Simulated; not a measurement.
A run. Input:

Input:
```yaml
crystal:
  lattice:
    - [3.8395976992, 0.0, 0.0]
    - [-1.9197988496, 3.3251891478, 0.0]
    - [0.0, 0.0, 8.08219562]
  atoms:
    - { symbol: N, position: [0.3333333333, 0.6666666667, 0.3176494141] }
    - { symbol: N, position: [0.6666666667, 0.3333333333, 0.6823505859] }
    - { symbol: N, position: [0.6666666667, 0.3333333333, 0.8176494141] }
    - { symbol: N, position: [0.3333333333, 0.6666666667, 0.1823505859] }
kpoints:
  mp_grid: { grid: [8, 8, 4] }
hamiltonian:
  xc: r2scan
  pseudopotentials: { kind: paw }
scf:
  occupations: { method: gaussian, width: 0.01 }
relax:
  f_tol: 0.01
  max_steps: 60
  cell: { stress_tol: 0.008 }
output: { eigenvalues: true }
```

Output (shortened):

```
Pseudopotential: N, paw, valence charge 5
Functional definition: r2SCAN
Crystal: 4 atoms, lattice volume = 103.189 Å³
Basis set: ecut = 500 eV, 2591 PW (Γ), exchange–correlation on 120×120×240 points (64 copies of the dense FFT grid, shifted against one another)
Bands: 14, of which v1, the nominal top of the filled ones, is band 10 counted from 1 (9 counted from 0)
Symmetry: 24 space group operations
Space group: P63/mmc (ITA 194), of the structure as read, at distance tolerance 4.7e-5 Å
k-points: 30 of 256
SCF iter   1: F=—  HF=-1539.237657 eV  |F-HF|=—  |Δ(HF+E_count)|=         —  Δρ=8.54e-3  dr2=4.09e-2  dr2_τ=8.87e-1  ethr=1.77e-3  ⟨swp⟩=5.4  Hψ=2335  notcnv=0
preconditioner: auto → Resta (q_TF=auto, 2.076 Å⁻¹)
SCF iter   2: F=—  HF=-1539.274561 eV  |F-HF|=—  |Δ(HF+E_count)|=   3.69e-2  Δρ=4.12e-3  dr2=7.49e-3  dr2_τ=1.01e-3  ethr=2.05e-4  ⟨swp⟩=2.0  Hψ=1019  notcnv=0
SCF iter   3: F=—  HF=-1539.278868 eV  |F-HF|=—  |Δ(HF+E_count)|=   4.31e-3  Δρ=6.18e-4  dr2=2.03e-4  dr2_τ=4.86e-5  ethr=3.74e-5  ⟨swp⟩=2.0  Hψ=780  notcnv=0
SCF iter   4: F=—  HF=-1539.279335 eV  |F-HF|=—  |Δ(HF+E_count)|=   4.66e-4  Δρ=1.79e-4  dr2=2.06e-5  dr2_τ=3.49e-6  ethr=1.02e-6  ⟨swp⟩=2.0  Hψ=784  notcnv=0
SCF iter   5: F=—  HF=-1539.279364 eV  |F-HF|=—  |Δ(HF+E_count)|=   2.90e-5  Δρ=2.27e-5  dr2=4.41e-7  dr2_τ=4.95e-8  ethr=1.03e-7  ⟨swp⟩=2.0  Hψ=660  notcnv=0
SCF iter   6: F=-1539.279366 eV  HF=-1539.279366 eV  |F-HF|=2.19e-8  |Δ(HF+E_count)|=   2.04e-6  Δρ=5.65e-6  dr2=1.22e-8  dr2_τ=2.20e-9  ethr=5.00e-10  ⟨swp⟩=6.0  Hψ=2209  notcnv=0
SCF 1 converged in 6 iterations: F = -1539.279366 eV  dr2 = 1.22e-8
relax step   1: F+E_penalty+E_count = -1539.27936599 eV  Δ(F+E_penalty+E_count) = +0.000e0 eV  max|allowed force component| = 1.310e-3 eV/Å  Δτ_max = 0.0000 Å  P = +0.001 GPa  Ω = 103.189 Å³  (6 SCF iters, dr2 threshold 1.00e-7 eV, accepted)
Crystal: 4 atoms, lattice volume = 103.213 Å³
iter 1 solved again at ethr=7.97e-9 eV; its pass at ethr=3.10e-3 eV (dr2=1.59e-6 eV) is discarded
SCF iter   1: F=—  HF=-1539.279365 eV  |F-HF|=—  |Δ(HF+E_count)|=         —  Δρ=9.65e-5  dr2=1.89e-6  dr2_τ=6.02e-6  ethr=7.97e-9  ⟨swp⟩=2.0  Hψ=2543  notcnv=0
preconditioner: auto → Resta (q_TF=auto, 2.075 Å⁻¹)
SCF iter   2: F=—  HF=-1539.279362 eV  |F-HF|=—  |Δ(HF+E_count)|=   2.80e-6  Δρ=5.30e-5  dr2=6.23e-7  dr2_τ=5.47e-8  ethr=7.97e-9  ⟨swp⟩=2.0  Hψ=717  notcnv=0
SCF iter   3: F=—  HF=-1539.279362 eV  |F-HF|=—  |Δ(HF+E_count)|=   2.80e-7  Δρ=7.88e-6  dr2=3.89e-8  dr2_τ=7.27e-9  ethr=3.11e-9  ⟨swp⟩=2.0  Hψ=660  notcnv=0
SCF iter   4: F=—  HF=-1539.279362 eV  |F-HF|=—  |Δ(HF+E_count)|=   2.07e-8  Δρ=1.76e-6  dr2=2.45e-9  dr2_τ=1.06e-10  ethr=1.95e-10  ⟨swp⟩=2.0  Hψ=660  notcnv=0
SCF iter   5: F=-1539.279362 eV  HF=-1539.279362 eV  |F-HF|=1.42e-10  |Δ(HF+E_count)|=   1.98e-9  Δρ=2.15e-7  dr2=3.77e-11  dr2_τ=2.50e-12  ethr=1.72e-12  ⟨swp⟩=5.0  Hψ=1650  notcnv=0
SCF 2 converged in 5 iterations: F = -1539.279362 eV  dr2 = 3.77e-11
relax step   2: F+E_penalty+E_count = -1539.27936242 eV  Δ(F+E_penalty+E_count) = +3.569e-6 eV  max|allowed force component| = 4.753e-4 eV/Å  Δτ_max = 0.0003 Å  P = +0.003 GPa  Ω = 103.213 Å³  energy of the carried Pulay correction = -8.923e-6 eV  (5 SCF …
Crystal: 4 atoms, lattice volume = 103.589 Å³
iter 1 solved again at ethr=2.02e-6 eV; its pass at ethr=3.10e-3 eV (dr2=4.05e-4 eV) is discarded
SCF iter   1: F=—  HF=-1539.278728 eV  |F-HF|=—  |Δ(HF+E_count)|=         —  Δρ=1.57e-3  dr2=4.88e-4  dr2_τ=1.58e-3  ethr=2.02e-6  ⟨swp⟩=2.0  Hψ=2590  notcnv=0
preconditioner: auto → Resta (q_TF=auto, 2.074 Å⁻¹)
SCF iter   2: F=—  HF=-1539.279199 eV  |F-HF|=—  |Δ(HF+E_count)|=   4.72e-4  Δρ=8.56e-4  dr2=1.57e-4  dr2_τ=1.54e-5  ethr=2.02e-6  ⟨swp⟩=2.0  Hψ=840  notcnv=0
SCF iter   3: F=—  HF=-1539.279266 eV  |F-HF|=—  |Δ(HF+E_count)|=   6.62e-5  Δρ=1.01e-4  dr2=6.97e-6  dr2_τ=1.81e-6  ethr=7.84e-7  ⟨swp⟩=2.0  Hψ=780  notcnv=0
SCF iter   4: F=—  HF=-1539.279273 eV  |F-HF|=—  |Δ(HF+E_count)|=   7.43e-6  Δρ=2.13e-5  dr2=3.30e-7  dr2_τ=1.97e-8  ethr=3.49e-8  ⟨swp⟩=2.0  Hψ=660  notcnv=0
SCF iter   5: F=—  HF=-1539.279273 eV  |F-HF|=—  |Δ(HF+E_count)|=   6.02e-7  Δρ=3.38e-6  dr2=8.38e-9  dr2_τ=5.92e-10  ethr=1.65e-9  ⟨swp⟩=2.0  Hψ=699  notcnv=0
SCF iter   6: F=-1539.279273 eV  HF=-1539.279273 eV  |F-HF|=6.96e-10  |Δ(HF+E_count)|=   3.13e-8  Δρ=4.97e-7  dr2=2.03e-10  dr2_τ=1.07e-11  ethr=3.52e-12  ⟨swp⟩=5.0  Hψ=1631  notcnv=0
SCF 3 converged in 6 iterations: F = -1539.279273 eV  dr2 = 2.03e-10
relax step   3: F+E_penalty+E_count = -1539.27927259 eV  Δ(F+E_penalty+E_count) = +8.983e-5 eV  max|allowed force component| = 7.732e-3 eV/Å  Δτ_max = 0.0042 Å  P = +0.009 GPa  Ω = 103.589 Å³  energy of the carried Pulay correction = -1.488e-4 eV  (6 SCF …
Crystal: 4 atoms, lattice volume = 103.667 Å³
iter 1 solved again at ethr=8.52e-8 eV; its pass at ethr=3.10e-3 eV (dr2=1.70e-5 eV) is discarded
SCF iter   1: F=—  HF=-1539.279266 eV  |F-HF|=—  |Δ(HF+E_count)|=         —  Δρ=3.32e-4  dr2=2.15e-5  dr2_τ=6.99e-5  ethr=8.52e-8  ⟨swp⟩=2.0  Hψ=2593  notcnv=0
preconditioner: auto → Resta (q_TF=auto, 2.074 Å⁻¹)
SCF iter   2: F=—  HF=-1539.279242 eV  |F-HF|=—  |Δ(HF+E_count)|=   2.43e-5  Δρ=1.83e-4  dr2=7.22e-6  dr2_τ=7.00e-7  ethr=8.52e-8  ⟨swp⟩=2.0  Hψ=822  notcnv=0
SCF iter   3: F=—  HF=-1539.279246 eV  |F-HF|=—  |Δ(HF+E_count)|=   4.39e-6  Δρ=2.65e-5  dr2=4.39e-7  dr2_τ=1.05e-7  ethr=3.61e-8  ⟨swp⟩=2.0  Hψ=660  notcnv=0
SCF iter   4: F=—  HF=-1539.279246 eV  |F-HF|=—  |Δ(HF+E_count)|=   3.59e-7  Δρ=6.63e-6  dr2=3.05e-8  dr2_τ=1.62e-9  ethr=2.19e-9  ⟨swp⟩=2.0  Hψ=660  notcnv=0
SCF iter   5: F=-1539.279246 eV  HF=-1539.279246 eV  |F-HF|=1.50e-9  |Δ(HF+E_count)|=   3.14e-8  Δρ=1.02e-6  dr2=6.68e-10  dr2_τ=7.02e-11  ethr=1.04e-11  ⟨swp⟩=3.0  Hψ=1800  notcnv=0
SCF 4 converged in 5 iterations: F = -1539.279246 eV  dr2 = 6.68e-10
relax step   4: F+E_penalty+E_count = -1539.27924599 eV  Δ(F+E_penalty+E_count) = +2.659e-5 eV  max|allowed force component| = 1.850e-3 eV/Å  Δτ_max = 0.0009 Å  P = +0.002 GPa  Ω = 103.667 Å³  energy of the carried Pulay correction = -1.777e-4 eV  (5 SCF …
Crystal: 4 atoms, lattice volume = 103.667 Å³
iter 1 solved again at ethr=2.15e-8 eV; its pass at ethr=3.10e-3 eV (dr2=4.30e-6 eV) is discarded
SCF iter   1: F=—  HF=-1539.279405 eV  |F-HF|=—  |Δ(HF+E_count)|=         —  Δρ=2.46e-5  dr2=4.38e-8  dr2_τ=2.68e-7  ethr=2.15e-8  ⟨swp⟩=3.3  Hψ=3763  notcnv=0
preconditioner: auto → Resta (q_TF=auto, 2.074 Å⁻¹)
SCF iter   2: F=—  HF=-1539.279427 eV  |F-HF|=—  |Δ(HF+E_count)|=   2.18e-5  Δρ=1.26e-5  dr2=1.15e-8  dr2_τ=5.25e-8  ethr=2.19e-10  ⟨swp⟩=2.0  Hψ=720  notcnv=0
SCF iter   3: F=—  HF=-1539.279427 eV  |F-HF|=—  |Δ(HF+E_count)|=   3.23e-7  Δρ=5.24e-7  dr2=6.15e-11  dr2_τ=4.40e-11  ethr=5.76e-11  ⟨swp⟩=2.0  Hψ=720  notcnv=0
SCF iter   4: F=—  HF=-1539.279427 eV  |F-HF|=—  |Δ(HF+E_count)|=  7.18e-10  Δρ=1.54e-7  dr2=5.66e-12  dr2_τ=3.98e-12  ethr=1.00e-12  ⟨swp⟩=2.0  Hψ=660  notcnv=0
SCF iter   5: F=-1539.279427 eV  HF=-1539.279427 eV  |F-HF|=1.82e-12  |Δ(HF+E_count)|=  9.32e-12  Δρ=2.39e-8  dr2=3.53e-13  dr2_τ=1.01e-13  ethr=1.00e-12  ⟨swp⟩=5.0  Hψ=1680  notcnv=0
SCF 5 converged in 5 iterations: F = -1539.279427 eV  dr2 = 3.53e-13
relax step   5: F+E_penalty+E_count = -1539.27942653 eV  Δ(F+E_penalty+E_count) = -1.805e-4 eV  max|allowed force component| = 4.385e-4 eV/Å  Δτ_max = 0.0000 Å  P = +0.000 GPa  Ω = 103.667 Å³  stress off target by 3.34e-3 GPa  SCF on the basis re-selected at …
basis re-selected at this cell: Δ(F+E_penalty+E_count) = -1.805e-4 eV, ΔP = -0.002 GPa vs the last step
the relaxation is at rest under the 24 symmetry operations that the run kept from its start: a minimum is not shown …
SCF converged after 5 iterations
Stability not checked: this state was not tested for a lower state beside it, because too few of the mixer's solves of this state at the end of the SCF gave a …
Free energy (F): -1539.279427 eV
Harris-Foulkes:  -1539.279427 eV  (|F-HF|=1.82e-12)
Internal energy: -1539.279427 eV  (E = F + TS)
E sigma→0 (E₀):  -1539.279427 eV
Fermi energy:    -2.660621 eV
--- Per-component energies (eV) ---
  E_band       = -239.248838
  E_kinetic    = 502.658928
  E_local      = -1586.521849  (includes V_loc(G=0)·N_el)
  E_nonlocal   = 190.418754
  E_hartree    = 518.531178
  E_xc         = -227.298682
  E_vxc        = -327.123547  (∫ρ·V_xc dr)
  E_paw        = -515.921001  (= ΣΔE_a)
  E_vpaw       = -78.953450  (= ΣTr[D̂ρ^β])
  E_aug_tail   = 0.000075  (compensation charges beyond the density's cutoff)
  E_vtau       = 23.209891  (kinetic-family band-sum trace: ∫τ·v_τ [+ j·A + Jᵃ·Aᵃ] dr)
  E_ewald      = -421.028571
  E_core_change = -0.118258  (= ΣΔE_core)
  E_smearing   =  0.000000  (= −TS)
  E_closure    = 0.000000  (closes the sum)
  Σ components = -1539.279427   (vs F -1539.279427, Δ=0.00e0)
  [band-id]    e_kinetic+e_local+e_nonlocal+2·e_hartree+e_vxc+e_vpaw+e_augmentation_tail+e_vtau = -239.248841   (vs E_band -239.248838, Δ=-3.89e-6)
--- Forces (eV/Å), atoms counted from 1 ---
  atom   1  N      0.00000000     0.00000000     0.00043854
  atom   2  N      0.00000000     0.00000000    -0.00043854
  atom   3  N      0.00000000     0.00000000     0.00043854
  atom   4  N      0.00000000     0.00000000    -0.00043854
  max |Σ_I F_I| component: 1.54e-19 eV/Å
--- Stress (GPa, compression-positive) ---
       -0.001636       0.000000       0.000000
        0.000000      -0.001636       0.000000
        0.000000       0.000000       0.003345
  P = ⅓ Tr σ = 0.0000 GPa (0.000 kbar)
--- Band table (eV; the first three rows and the last of 30) ---
  k-point 0: bands = ["-25.9591", "-25.9505", "-10.7584", "-10.3463", "-8.0310", "-8.0310", "-8.0041", "-8.0041", "-7.4512", "-6.7857", "2.4649", "2.4649", "2.6437", "2.6437"]
  k-point 1: bands = ["-25.9578", "-25.9518", "-10.7060", "-10.4164", "-8.0271", "-8.0271", "-8.0081", "-8.0081", "-7.3453", "-6.8767", "2.4905", "2.4905", "2.6169", "2.6169"]
  k-point 2: bands = ["-25.9548", "-25.9548", "-10.5697", "-10.5697", "-8.0176", "-8.0176", "-8.0176", "-8.0176", "-7.1038", "-7.1038", "2.5530", "2.5530", "2.5530", "2.5530"]
  k-point 29: bands = ["-25.9159", "-25.9159", "-10.4057", "-10.4057", "-8.4261", "-8.4261", "-8.2891", "-8.2891", "-6.8478", "-6.8478", "1.8184", "1.8184", "2.0773", "2.0773"]
--- Relaxed structure (4 steps of the walk, 4 accepted, 1 SCFs on fresh bases) ---
  F+E_penalty+E_count = -1539.27942653 eV   max|allowed force component| = 4.385e-4 eV/Å   (the final SCF, on the basis selected at the relaxed cell)
  cell:  # Å, volume = 103.6666 Å³
    - [3.8297082190539435, 0.0, 0.0]
    - [-1.9148541095269718, 3.3166246067827747, 4.462441204514342e-19]
    - [0.0, 1.0846397348971775e-18, 8.161629967194271]
  atoms:
    - { symbol: N, position: [0.3333333333333332, 0.6666666666666664, 0.31699060262386236] }
    - { symbol: N, position: [0.6666666666666665, 0.3333333333333332, 0.6830093973761376] }
    - { symbol: N, position: [0.6666666666666665, 0.3333333333333332, 0.8169906026238622] }
    - { symbol: N, position: [0.3333333333333332, 0.6666666666666664, 0.18300939737613758] }
```

Cost: about 26 core-seconds (a rough figure) on shared cores.

Space group P6_3/mmc. The workflow started from a Materials Project entry (that database holds measured and hypothetical structures alike); the Crystallography Open Database copy checked does not list it. It is not the usual solid phase (space group No. 205). The r²SCAN relaxation kept the symmetry of its start; whether a distortion lowers the energy is not shown. The substance is a gas or liquid at ambient conditions. A crystal of weakly bound molecules computed without a dispersion correction: the cell and the soft elastic constants depend strongly on that.

Potentials: the later of the program's two PAW sets.

The program is a plane-wave DFT code.
